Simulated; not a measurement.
**Cm (fcc)**

Level of theory: DFT, r²SCAN, scalar-relativistic, collinear spin; plane waves to 500 eV with PAW datasets, Γ-centred 14×14×7 mesh, 0.05 eV Gaussian smearing. The datasets are the program's generated set soft_2.

```
CELL_PARAMETERS angstrom
0.00000 2.55340 2.55340
2.55340 0.00000 2.55340
5.10681 5.10681 0.00000
ATOMIC_POSITIONS crystal
Cm 0.00000 0.00000 0.00000
Cm 0.00000 0.00000 0.50000
```

At room temperature and ambient pressure Cm is dhcp.

Magnetic state: antiferromagnetic, site spin moments Cm 7.30, -7.30 μB.

At this volume the pressure is -2.2 GPa, so the search was stopped short, and this level's equilibrium lies at a smaller volume.

Path: Γ–X–U | K–Γ–L–W–X, with Γ = (0.000, 0.000, 0.000), X = (0.500, 0.000, 1.000), U = (0.625, 0.250, 1.250), K = (0.375, 0.375, 1.500), L = (0.500, 0.500, 1.000), W = (0.500, 0.250, 1.500) in reciprocal vectors of the calculation's cell.

The run's cell is 2 times the crystal's primitive cell, to hold the magnetic order, so the bands are folded.

Is it a metal or an insulator, and if it has a gap, where are the band edges on this path?

A metal: bands cross the Fermi level.

Bands as a text map, energy in eV from the Fermi level (dashes), each leg drawn with the same width, + spin up, o spin down, # both:
```
  4.86 |               # # # #              #           
  4.57 |                  # #       #             #     
  4.29 |  # #  ##       #              #     #        ##
  4.00 |   #     #        #           # #     #  #   #  
  3.71 |   #  #   #   #  # #       #     #  #####       
  3.43 |  ###      # #  #   #        #     #     #  #   
  3.14 |            #  #  ####    ##      #       ##    
  2.86 | # ###     # ##  #       #  #     #        #    
  2.57 |##        #    ##   # ########   #        # #   
  2.29 |# #   ######   #   ###### ## ########    #  ####
  2.00 |##########################  # ##################
  1.71 |##################### ##########################
  1.43 |################################################
  1.14 |###### ##   ##    ####### # # ### # ### #### ###
  0.86 |##### #  ##   ### # # ###### #   # #  ####  #   
  0.57 |   # #     #   # # # #   # ##     # ##    ##    
  0.29 |  # #       ##  ###       #          #####      
  0.00 |---#----------#-----#--------------##-###-------
 -0.29 |               #####       #         #   #      
 -0.57 |    #        ##             #      ##     #     
 -0.86 |     #     ##    #                #  ####  #    
 -1.14 |      # ###   # #            ## ## #     #  ### 
 -1.43 |    #  #     ###           #   #          #    #
 -1.71 |   # #     ###    #       # #     # #####  #    
 -2.00 |  #   # ### #                #  ## #     ## ##  
 -2.29 | #     #   #             #    ##  #        #  ##
 -2.57 |#    #   ##        ######        #          #   
 -2.86 |    # ###      ##            ####            ###
        Γ      X      UK       Γ       L       W       X
```

Without a U the 5f levels of Cm lie too near the Fermi level, so their share of the states there, and what hangs on it, is overstated. Spin–orbit coupling, which matters for such heavy elements, is left out. The run wasn't fully tested for a lower electronic state. Site moments are of spin, integrated over atomic spheres.

Time and hardware: the run behind this (2 atoms in its input, 2 SCF iterations) took 4.9 min of wall time on 2 threads (processor not recorded). The program was a development build.
